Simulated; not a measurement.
An elastic tensor (GPa, Voigt order, standard axes) from DFT-PBEsol with PAW potentials:

```tsv
	1	2	3	4	5	6
1	198	59.9	68.5	9.6	0.0	0.0
2	59.9	198	68.5	-9.6	0.0	0.0
3	68.5	68.5	233	0.0	0.0	0.0
4	9.6	-9.6	0.0	58.1	0.0	0.0
5	0.0	0.0	0.0	0.0	58.1	9.6
6	0.0	0.0	0.0	0.0	9.6	69.0
```

Task: Which compound is it?
A) Al2O3, corundum
B) V2O3, corundum
C) NiO, nearly rock salt
D) LiNbO3, R3c (Li on 6a, Nb on 6a, O on 18b)

Result: D, LiNbO3, R3c (Li on 6a, Nb on 6a, O on 18b)

Symmetry was held in the PBEsol relaxation. The run is not spin-polarised.

Potentials: the earlier of the program's two PAW sets. The files were generated under PBE; for other functionals the program regenerates the frozen cores, and for LDA and PBEsol the local potential too.
